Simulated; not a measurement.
## BiF3-type AcAl₃

The computed numbers are results of PBEsol, scalar-relativistic (no spin polarisation) in a plane-wave PAW code at 600 eV, 8×8×8 k-mesh, Gaussian smearing of 0.05 eV; PAW files: the program's generated set soft_2.

```
CELL_PARAMETERS angstrom
0.00000 3.56827 3.56827
3.56827 0.00000 3.56827
3.56827 3.56827 0.00000
ATOMIC_POSITIONS crystal
Ac 0.00000 0.00000 0.00000
Al 0.50000 0.50000 0.50000
Al 0.25000 0.25000 0.25000
Al 0.75000 0.75000 0.75000
```

This is a trial structure made by placing the elements on a prototype's sites, so it needn't be the stable form.

The cell above was scaled in volume, its shape and atoms being fixed by the lattice's symmetry. Energies are counted from the cell above.

The cell is relaxed to zero pressure at this level.

```tsv
V (Å³/atom)	ΔE (meV/atom)	P from the stress (GPa)
21.808	6.70	2.47
22.262	1.62	1.17
22.717	0.00	0.01
23.171	1.52	-1.02
23.625	5.69	-1.92
```

Problem. Do the energies and the pressures agree? Compare −ΔE/ΔV between neighbouring points (1 meV/Å³ = 0.1602 GPa) with the mean of their pressures.

Solution. 
| interval (Å³/atom) | −ΔE/ΔV (GPa) | mean P (GPa) |
| --- | --- | --- |
| 21.81 to 22.26 | 1.8 | 1.8 |
| 22.26 to 22.72 | 0.6 | 0.6 |
| 22.72 to 23.17 | -0.5 | -0.5 |
| 23.17 to 23.63 | -1.5 | -1.5 |
They differ by 0.03 GPa at most.

Problem. What do the two routes give for V0, B0 and B0′?

Solution. A third-order Birch–Murnaghan fit of the energies: V0 = 22.71 Å³/atom, B0 = 54 GPa, B0′ = 5.5. A polynomial of P in ln V, with B = −dP/d ln V at P = 0: V0 = 22.72 Å³/atom, B0 = 55 GPa, B0′ = 5.0. B0′ isn't converged to its last digit.

B0·V0 = 54.3 GPa × 22.71 Å³ = 7.69 eV/atom sets the scale: near the minimum ΔE ≈ ½ B0 V0 x², with x = V/V0 − 1, and a pressure of 0.5 GPa squeezes the volume by about 1 %. At the ends of the curve: x = −4.0 % predicts 6.1 meV/atom and the run gives 6.7; x = +4.0 % predicts 6.2 meV/atom and the run gives 5.7. Compression costs more and expansion less than the parabola says, since the crystal stiffens as it shrinks; B0′ measures that.

These numbers lack spin–orbit coupling. The run is a metal.

Timing: 5 of the runs behind this (PBEsol single point; inputs of 4 atoms) took 2.4 to 10 s of wall time each (median 2.8 s), on 4 threads (processor not recorded). The program was a development build.
